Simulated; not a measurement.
## GeSi (wurtzite): G0W0 against its settings

Wurtzite GeSi, relaxed with r2SCAN; one-shot G0W0 without spin-orbit coupling. All values are calculated for a non-magnetic cell, which may be hypothetical.

```
Ge Si
1.0
     3.90644    0.00000    0.00000
    -1.95322    3.38307    0.00000
     0.00000    0.00000    6.44781
Ge Si
2 2
Direct
  0.33333 0.66667 0.00040
  0.66667 0.33333 0.50040
  0.33333 0.66667 0.37460
  0.66667 0.33333 0.87460
```

Gaps are read over the mesh points alone. G0W0 values are finite-basis, finite-mesh values.
```csv
start,potentials,frequency model,mesh,empty bands,screening cutoff (eV),Kohn-Sham gap (eV),G0W0 gap (eV),rough cost
PBE,PAW,contour deformation,6×6×2,138,80,0.45,0.76,110 core-seconds
PBE,PAW,contour deformation,6×6×2,320,140,0.45,0.86,11 core-minutes
PBE,PAW,contour deformation,6×6×2,588,210,0.45,0.90,50 core-minutes
HSE06,PAW,contour deformation,6×6×2,320,140,0.97,1.10,13 core-minutes
LDA,PAW,contour deformation,6×6×2,320,140,0.33,0.81,10 core-minutes
```

The quasiparticle gap on this mesh is 0.90 eV (Γ to M), against 0.45 eV from PBE: +0.45 eV. Renormalisation factors Z lie between 0.72 and 0.78.

Raising bands and cutoff together moves the gap by +0.10 eV (80 to 140 eV), then +0.04 eV (140 to 210 eV); the last step is still large, so the basis limit isn't reached. Starting from HSE06 (0.97 eV against PBE's 0.45 eV) gives 1.10 eV, +0.24 eV from G0W0@PBE at the same screening cutoff. Starting from LDA (0.33 eV against PBE's 0.45 eV) gives 0.81 eV, -0.05 eV from G0W0@PBE at the same screening cutoff. 

Hardware for the timed runs behind this: 2 threads of Arm Neoverse V2. The hosts were shared with other jobs. The program was a development build.
